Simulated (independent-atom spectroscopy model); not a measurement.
# Core-loss edges of TiH₈N₂F₆

Material: TiH₈N₂F₆, density 2.376 g/cm³ (from a DFT-relaxed cell). Calculated core-loss signals from Born partial cross sections, each subshell integrated from its own tabulated edge; fine structure, white lines and giant resonances are missing. Listed are K, p, d and f edges from 35 to 3200 eV; where a pair is split by more than 0.35 of the window only the lower edge is given, and overlap of windows is ignored.

Conditions: 80 keV beam, collection semi-angle 20 mrad, window 100 eV.

| edge (eV) | assignment | relative intensity | cross section (b) |
| --- | --- | --- | --- |
| 402 | N K | 79.3 | 4190 |
| 454 | Ti L2,3 | 100.0 | 10600 |
| 685 | F K | 70.6 | 1240 |

No peak is listed for H: its lines are not excited, lie outside the range or fall under the cut.
